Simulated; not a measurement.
The relaxed structure here is a generated cell of NiO: the first start was made by placing the elements on the sites of a structure type, and the end was not matched to a known phase here, so it may be hypothetical. Known forms of NiO include space group No. 225.

A relaxed structure of NiO. Space group P4₂/mnm (No. 136), AFLOW prototype AB_tP8_136_g_f (as in BeO). The numbers are results of PBEsol (plane waves to 420 eV, PAW, scalar-relativistic), not measurements.

```xyz
8
Lattice="5.5294 0.0000 0.0000 0.0000 5.5294 0.0000 0.0000 0.0000 2.8242" Properties=species:S:1:pos:R:3 pbc="T T T"
Ni     4.7190     0.8104     1.4121
Ni     1.9543     1.9543     0.0000
Ni     3.5751     3.5751     0.0000
Ni     0.8104     4.7190     1.4121
O      4.4452     4.4452     1.4121
O      1.6805     3.8489     0.0000
O      3.8489     1.6805     0.0000
O      1.0842     1.0842     1.4121
```

| Property | Value |
|---|---|
| Volume per atom | 10.79 Å³ |
| Band gap | zero (metallic) |
| Density of states at the Fermi level | about 1.1 states/eV/atom (0.05 eV Fermi–Dirac broadening, 9×9×16 k-mesh) |
| Magnetic moment | zero (the starting moments vanished) |
| Shortest distances | Ni–O 1.87 Å; Ni–Ni 2.29 Å; O–O 2.82 Å |
| k-mesh | 9×9×16 |

Band energies at high-symmetry points (eV from the Fermi level; labels of this space group; no spin-orbit coupling), from −5 eV up to 4.4 eV:

```
point                                                                                                                                   energies
-----  -----------------------------------------------------------------------------------------------------------------------------------------
Γ                   -4.76 -3.31 -3.06 -2.03 -2.03 -1.84 -1.67 -1.58 -1.58 -1.53 -1.46 -1.40 -1.05 -0.92 -0.92 0.10 0.61 0.61 0.86 0.92 0.96 0.96
X      -5.00 -5.00 -3.00 -3.00 -2.06 -2.06 -1.76 -1.76 -1.52 -1.52 -1.48 -1.48 -1.27 -1.27 -0.25 -0.25 -0.09 -0.09 0.52 0.52 0.78 0.78 2.90 2.90
M                  -2.95 -2.95 -1.92 -1.92 -1.60 -1.60 -1.52 -1.52 -1.50 -1.50 -0.89 -0.89 -0.25 -0.25 -0.22 -0.22 0.08 0.08 0.64 0.64 4.02 4.02
Z                          -2.78 -2.78 -2.22 -2.22 -1.89 -1.89 -1.43 -1.43 -1.14 -1.14 -1.09 -1.09 -0.97 -0.97 -0.77 -0.77 -0.41 -0.41 0.45 0.45
R              -4.89 -4.89 -2.43 -2.43 -2.07 -2.07 -1.94 -1.94 -1.67 -1.67 -1.11 -1.11 -0.97 -0.97 -0.80 -0.80 -0.58 -0.58 -0.56 -0.56 0.29 0.29
A                            -2.42 -2.42 -1.77 -1.77 -1.72 -1.72 -1.43 -1.43 -1.34 -1.34 -1.00 -1.00 -0.94 -0.94 -0.77 -0.77 0.01 0.01 0.08 0.08
```

No spin polarisation in the result: the starting moments vanished. A magnetic state may lie lower. Real NiO is an antiferromagnetic insulator. No Hubbard U is applied. A magnetic insulating state can be missed without it.

The run could not lose the symmetry of its start, so the end can be a saddle point.
